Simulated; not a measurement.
The relaxed structure here is a generated cell of TiC: the first start was made by a random draw of sites in a space group, and the end was not matched to a known phase here, so it may be hypothetical. Known forms of TiC include space group No. 225.

A relaxed structure of TiC. Space group P6/mmm (No. 191). Calculation: PBE (plane waves to 420 eV, PAW, scalar-relativistic).

```xyz
2
Lattice="2.7674 0.0000 0.0000 -1.3837 2.3966 0.0000 0.0000 0.0000 4.1747" Properties=species:S:1:pos:R:3 pbc="T T T"
C      0.0000     0.0000     2.0873
Ti     0.0000     0.0000     0.0000
```

- Volume per atom = 13.84 Å³
- Density = 3.59 g/cm³
- Band gap = no gap (metallic)
- Density of states at the Fermi level = about 0.68 states/eV/atom (0.05 eV Fermi–Dirac broadening, 19×19×11 k-mesh)
- Shortest distances = C–Ti 2.09 Å; C–C 2.77 Å; Ti–Ti 2.77 Å
- k-mesh = 19×19×11

Band energies at high-symmetry points (eV from the Fermi level; labels of this space group; no spin-orbit coupling), from −5 eV up to 1.0 eV:

```json
[
 {"point": "Γ", "energies": "-2.95 -2.01"},
 {"point": "M", "energies": "-3.46 -1.77 -0.46 0.32"},
 {"point": "K", "energies": "-2.23 -2.23 0.60 0.60 0.67"},
 {"point": "A", "energies": "-2.43"},
 {"point": "L", "energies": "-4.35 -2.84 -1.66 0.52"},
 {"point": "H", "energies": "-2.82 -2.82 -2.52 0.14 0.14"}
]
```

No spin polarisation in the result.

The run could not lose the symmetry of its start, so the end can be a saddle point.

All atoms sit on sites fixed by symmetry, so only the cell could relax.
